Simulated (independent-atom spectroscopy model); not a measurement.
Simulated: angle-resolved photoelectron peak ratio of a uniform film on a substrate, with effective attenuation lengths from TPP-2M inelastic mean free paths (nominal band gaps) corrected for elastic scattering by the single-scattering albedo, Dirac-Hartree-Slater cross sections, magic-angle geometry in the dipole approximation. Angles are from the surface normal. Film C (2.05 g/cm³) on Si (2.33 g/cm³), photon energy 1486.7 eV, peaks C 1s (film) and Si 2s (substrate).

Attenuation lengths: 2.89 nm for the film peak in the film, 3.16 nm for the substrate peak in the film and 2.75 nm in the substrate.

Question: The model is R = R∞·[1 − exp(−d/(L_f cos θ))]/exp(−d/(L_s cos θ)), with L_f and L_s the lengths of the film and substrate peaks in the film, and R∞ = 2.243 the ratio of the two bulk signals. How thick is the film?

```
emission angle (°)  film/substrate ratio
                 0                 0.417
                10                 0.424
                20                 0.446
                30                 0.488
                40                 0.557
                45                 0.609
                50                 0.677
                55                 0.770
```

Answer: d = 0.50 nm. At normal emission 1 − exp(−d/L_f) = 0.159 and exp(−d/L_s) = 0.854, which gives R ≈ 0.417.
